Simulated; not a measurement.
# ZrTiO4 (P2/c) at 2 levels of theory

One geometry, relaxed with PBE; plane waves with PAW potentials, scalar-relativistic. No spin polarisation. Gaps are the least over mesh and band path; pressure is positive in compression.

Space group P2/c (No. 13). a = 4.767 Å, b = 3.186 Å, c = 9.535 Å, α = 90.00°, β = 91.89°, γ = 90.00°
| atom | site | symmetry | x | y | z |
| --- | --- | --- | --- | --- | --- |
| Zr | 2c | -1 | 0.0000 | 0.5000 | 0.0000 |
| Ti | 2f | 2 | 0.5000 | 0.9130 | 0.7500 |
| O | 4g | 1 | 0.3104 | 0.5072 | 0.8448 |
| O | 4g | 1 | 0.7950 | 0.0000 | 0.8975 |

```
level  cutoff (eV)  k mesh  gap (eV)  pressure (GPa)
  PBE          420   6×8×4      2.62             0.0
```

Task: What comes out on the same cell with LDA?

Result:
```csv
level,cutoff (eV),k mesh,gap (eV),pressure (GPa)
LDA,420,6×8×4,2.52,-11.0
```

It was reached by relaxing an invented guess, and it needn't be the stable form of this composition.

Cost: 3 of the runs behind this (inputs of 12 atoms) took 99 s to 2.8 min of wall time each, on one thread of Intel Xeon Platinum 8259CL (Skylake/Cascade Lake). The hosts were shared with other jobs. The program was a development build.
